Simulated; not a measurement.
Formation energy of RaCu₃ (AuCu3-type structure)

Method: PBEsol, scalar-relativistic; no spin polarisation; PAW, 600 eV, Γ-centred 8×8×8 mesh, 0.05 eV Gaussian smearing; PAW files: the program's generated set soft_2.

The structure was built from a prototype; whether the compound forms in it isn't claimed.

It takes space group Pm-3m (No. 221, cubic). The conventional cell has a = 4.390 Å, b = 4.390 Å, c = 4.390 Å, α = 90.00°, β = 90.00°, γ = 90.00°. Around Ra (site symmetry m-3m) lie 12 Cu at 3.10 Å. Around Cu (site symmetry 4/mmm) lie 4 Ra at 3.10 Å and 8 Cu at 3.10 Å. (Shells end 15 % past the nearest neighbour.)

The elements were computed in their standard states with the same datasets, cutoff and functional (metals past bismuth relaxed, though not below 94.5 % of their measured volumes, the rest of the way estimated from pressure and bulk modulus). Absolute energies hang on the potentials; compare differences alone.

Energy of the relaxed cell (4 atoms, smearing extrapolated to zero): -34948.771 eV. Elements, in eV/atom: Ra -15185.392, Cu -6588.777.

Problem. What is the formation energy?

Solution. [-34948.771 − (1 × -15185.392 + 3 × -6588.777)] / 4 = 0.74 eV/atom, or 71 kJ per mole of atoms.

The value is for 0 K, without zero-point energy. A positive value means that this structure is unstable even against the elements at this level.

With 77 valence electrons in the calculation's cell and no magnetic order, the bands, two electrons each, can't all be full or empty: band theory demands a metal. (Only strong correlation, outside this picture, could make a Mott insulator of it.)

These numbers lack spin–orbit coupling.

Timing: 5 of the runs behind this (PBEsol single point; inputs of 4 atoms) needed 4 to 12 s of wall time each (median 4.5 s), on 4 threads (processor not recorded). The program was a development build.
